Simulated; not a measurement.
Does relaxation matter for the field gradients of AlN with La replacing Al?

Start: a supercell of AlN (wurtzite type, P6_3mc) built from a COD entry (the entry's cell lengths or inner coordinates differ somewhat from later room-temperature determinations), with all atoms left at the host's positions.

Space group P3m1 (No. 156); a = 6.2260, c = 9.9620 Å, γ = 120.00°.

| site | Wyckoff | site symmetry | x | y | z |
| --- | --- | --- | --- | --- | --- |
| La | 1a | 3m. | 0.0000 | 0.0000 | 0.0000 |
| Al2 | 1a | 3m. | 0.0000 | 0.0000 | 0.5000 |
| Al3 | 3d | .m. | 0.0000 | 0.5000 | 0.0000 |
| Al4 | 3d | .m. | 0.0000 | 0.5000 | 0.5000 |
| Al9 | 3d | .m. | 0.1667 | 0.8333 | 0.2500 |
| Al10 | 3d | .m. | 0.1667 | 0.8333 | 0.7500 |
| Al15 | 1c | 3m. | 0.6667 | 0.3333 | 0.2500 |
| Al16 | 1c | 3m. | 0.6667 | 0.3333 | 0.7500 |
| N17 | 1a | 3m. | 0.0000 | 0.0000 | 0.1900 |
| N18 | 1a | 3m. | 0.0000 | 0.0000 | 0.6900 |
| N19 | 3d | .m. | 0.0000 | 0.5000 | 0.1900 |
| N20 | 3d | .m. | 0.0000 | 0.5000 | 0.6900 |
| N25 | 3d | .m. | 0.1667 | 0.8333 | 0.4400 |
| N26 | 3d | .m. | 0.1667 | 0.8333 | 0.9400 |
| N31 | 1c | 3m. | 0.6667 | 0.3333 | 0.4400 |
| N32 | 1c | 3m. | 0.6667 | 0.3333 | 0.9400 |

One atom of each set is listed.

Computed with an electronic-structure code: DFT, PBE, plane waves and PAW, scalar-relativistic, 420 eV cutoff, Γ-centred 4×4×2 k-points, Fermi–Dirac smearing 0.01 eV.

The largest force at the start is 12 eV/Å. Relaxing the ions at fixed cell moves them by 0.568 Å at most (atom 17, N) and 0.152 Å rms.

```tsv
site	moved (Å)	first shell before	first shell after	V_zz before (10²¹ V/m²)	η before
La	0.144	4 N at 1.89 Å	4 N at 2.19–2.32 Å	-5.74	0.00
Al2	0.120	4 N at 1.89 Å	5 N at 1.90–2.40 Å	0.40	0.00
Al3	0.080	4 N at 1.89 Å	4 N at 1.82–1.94 Å	-0.60	0.22
Al4	0.035	4 N at 1.89 Å	4 N at 1.85–1.90 Å	0.21	0.11
Al9	0.143	4 N at 1.89 Å	4 N at 1.86–1.91 Å	-0.17	0.04
N17	0.568	1 La at 1.89 Å, 3 Al at 1.89 Å	4 Al at 1.86–2.40 Å, 1 La at 2.32 Å	-2.88	0.00
N19	0.032	4 Al at 1.89 Å	4 Al at 1.90–1.94 Å	0.38	0.25
N20	0.047	4 Al at 1.89 Å	4 Al at 1.85–1.88 Å	-0.29	0.24
N25	0.111	4 Al at 1.89 Å	4 Al at 1.86–1.90 Å	-0.24	0.37
N26	0.257	3 Al at 1.89 Å, 1 La at 1.89 Å	3 Al at 1.82–1.85 Å, 1 La at 2.19 Å	-2.98	0.08
```

**Question.** How do the gradients change?

**Answer.** 

```tsv
site	V_zz after	η after	change of V_zz
La	-19.68	0.00	-13.94
Al2	1.66	0.00	+1.26
Al3	2.10	0.39	–
Al4	-0.31	0.28	-0.52
Al9	-1.30	0.63	-1.13
N17	-3.35	0.00	-0.47
N19	-0.84	0.26	–
N20	-0.75	0.43	-0.46
N25	-1.57	0.05	-1.33
N26	-3.55	0.06	-0.57
```

The largest change of V_zz along a kept axis is on La, from -5.74 to -19.68. Small gradients that grow severalfold: Al2 (0.40 to 1.66), N25 (-0.24 to -1.57), Al9 (-0.17 to -1.30). Where |V_zz| stays above 0.1 and the axes keep their order, η moves most on Al9, from 0.04 to 0.63. On N20, Al4 V_xx and V_yy change places (or their axes turn by over 50°), so the two values of η hide a larger change. V_zz changes sign on Al4 (axis turned by 23°). On Al3, N19 the largest principal value lies along another axis in the second run, so the two V_zz can't be compared directly. The table leaves out 6 of the 16 sites, with |V_zz| up to 0.99; their tensors move by 0.67 at most along any direction. The statements above cover all sites. The host's own positions weren't relaxed first, so part of the change far from the defect can be the host's relaxation.

The defect repeats with the cell of 32 atoms, so it feels its images: sites between two images don't show the values beside a lone defect, and zeros or small values of η there can come from the images' arrangement. Al and N carry a gradient in the pure host already, so the values there aren't the defect's effect alone. Without spin–orbit coupling (the program notes it for La) the gradients can shift by some per cent, and by up to a factor of two, as the program warns.
Before: The cell keeps the host's lattice, where the PBE pressure is 21 GPa. The neighbours have not yet relaxed around the defect (largest force 12 eV/Å), so the values at and beside it are those of a strained start, not of the defect in a real crystal.
After: The relaxation keeps the site symmetry 3m of the start, so the impurity can move only along its axis; a start off the site could end lower. The cell keeps the host's lattice, where the PBE pressure is 15 GPa.

Run times: of two timed runs behind this (inputs of 32 atoms), the shorter needed 34 s of wall time and the longer 2.1 min, on one thread of Arm Neoverse V2. Launch command: `dft run input.yaml --threads 1 --pin off --max-ram 3072MiB --backend cpu --events-out ev --progress --plain --runs-dir out`. The machines were shared, and the program was a development build.
